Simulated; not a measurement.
LaNi2P2:
```
CELL_PARAMETERS angstrom
     -1.99705     1.99705     4.84273
      1.99705    -1.99705     4.84273
      1.99705     1.99705    -4.84273
ATOMIC_POSITIONS crystal
  P  0.36520 0.36520 0.00000
  P  0.63480 0.63480 0.00000
  La 0.00000 0.00000 0.00000
  Ni 0.75000 0.25000 0.50000
  Ni 0.25000 0.75000 0.50000
```

Relaxed with r²SCAN. Special points in fractions of this cell's reciprocal vectors: Γ (0.000, 0.000, 0.000); X (0.000, 0.000, 0.500); P (0.250, 0.250, 0.250); N (0.000, 0.500, 0.000); M (0.500, 0.500, -0.500); S (0.293, 0.707, -0.293); S0 (-0.293, 0.293, 0.293); R (-0.085, 0.085, 0.500); G (0.500, 0.500, -0.085).

### Question
List the band energies nearest the Fermi level at these points for DFT-r²SCAN with PAW potentials.

### Answer
In eV from the Fermi level; about four levels below and three above (degenerate sets whole), none deeper than 8.9 eV; points with the same levels are listed once.

```tsv
k	below	above
Γ	-1.72 -1.72 -1.63 -1.00 -0.95	0.39 0.39 1.85
X	-1.88 -1.28 -0.82 -0.81	0.18 2.51 2.77
P	-1.60 -1.60 -0.81 -0.81	0.02 2.66 2.66
N	-2.27 -2.13 -1.77 -0.78	0.13 0.50 0.60
M	-1.31 -1.31 -1.00 -0.50	0.14 0.71 1.79 1.79
S	-2.16 -0.91 -0.72 -0.70	0.78 1.61 1.76
R	-1.53 -1.33 -0.81 -0.79	0.30 2.49 2.71
```

Space group I4/mmm. The workflow started from an entry of the Crystallography Open Database (COD). Its standing as an ambient phase is unchecked. The cell was relaxed with r²SCAN under the symmetry of its start; whether a distortion lowers the energy is not shown. The workflow began spin-polarised and lost its moments. Scalar-relativistic: spin–orbit coupling is off unless named, which matters more the heavier the elements.

Potentials: the later of the program's two PAW sets.
